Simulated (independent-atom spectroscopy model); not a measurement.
Calculated for a thin film: kinematic factor at the mean atomic weight, Rutherford cross section in the laboratory frame with L'Ecuyer screening, area = atoms × cross section. Energy loss, isotope splitting and nuclear resonances are left out, resolution is ideal, and atoms about as light as the ion give no peak. Conditions: 2 MeV ⁴He ions, scattering angle 160°.

Question: Which composition gives this spectrum?

| energy (keV) | relative intensity |
| --- | --- |
| 1146 | 3.2 |
| 1679 | 25.8 |
| 1845 | 100.0 |

In this model the signal per atom, relative to the largest, is 0.0323 for the peak at 1146, 0.258 for the peak at 1679, 1.00 for the peak at 1845.

A. Y₂Si₅Ir₃
B. YSi₂Ir₂
C. YSiIr
D. YSiIr₂

Answer: C. Assignments: 1146 Si, 1679 Y, 1845 Ir. Intensity over signal per atom gives Si 3.2/0.0323 ≈ 100, Y 25.8/0.258 ≈ 100, Ir 100.0/1.00 ≈ 100, in the ratio 1 : 1 : 1.
